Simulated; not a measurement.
BiCuP₂S₆:
```yaml
crystal:
  lattice:
    - [6.34294, 0.00000, 0.00000]
    - [-3.17147, 5.49314, 0.00000]
    - [0.00000, 0.00000, 33.00000]
  atoms:
    - { symbol: P, position: [0.00000, 0.00000, 0.53336] }
    - { symbol: S, position: [0.99248, 0.30641, 0.55304] }
    - { symbol: S, position: [0.31394, 0.00752, 0.55304] }
    - { symbol: S, position: [0.69359, 0.68606, 0.55304] }
    - { symbol: Cu, position: [0.33333, 0.66667, 0.54364] }
    - { symbol: Bi, position: [0.66667, 0.33333, 0.49198] }
    - { symbol: P, position: [0.00000, 0.00000, 0.46429] }
    - { symbol: S, position: [0.03094, 0.70907, 0.44696] }
    - { symbol: S, position: [0.67813, 0.96906, 0.44696] }
    - { symbol: S, position: [0.29093, 0.32187, 0.44696] }
```
Free-standing layer in the xy plane with vacuum along z and no interaction between images.

Relaxed with PBE. Special points in fractions of this cell's reciprocal vectors: Γ (0.000, 0.000, 0.000); M (0.500, 0.000, 0.000); K (0.333, 0.333, 0.000).

Problem. List the band energies nearest the valence-band maximum at these points for PBE with spin–orbit coupling in a plane-wave PAW code.

Solution. In eV from the valence-band maximum; about four levels below and three above (degenerate sets whole), none deeper than 8.9 eV; points with the same levels are listed once.

```
k                    below                above
-  -----------------------  -------------------
Γ  -0.11 -0.11 -0.07 -0.07  1.68 1.68 2.42 2.42
M  -0.43 -0.43 -0.13 -0.13  1.81 1.81 2.81 2.81
K  -0.41 -0.35 -0.19 -0.14       1.52 1.87 2.29
```

Space group P3 (polar CuInP2S6-type). The layer was typed in or built on a layer type; whether it exists free-standing was not checked. The cell was relaxed with PBE under the symmetry of its start; its stability against distortions is not shown here. No spin polarisation was allowed.

Potentials: the later of the program's two PAW sets.
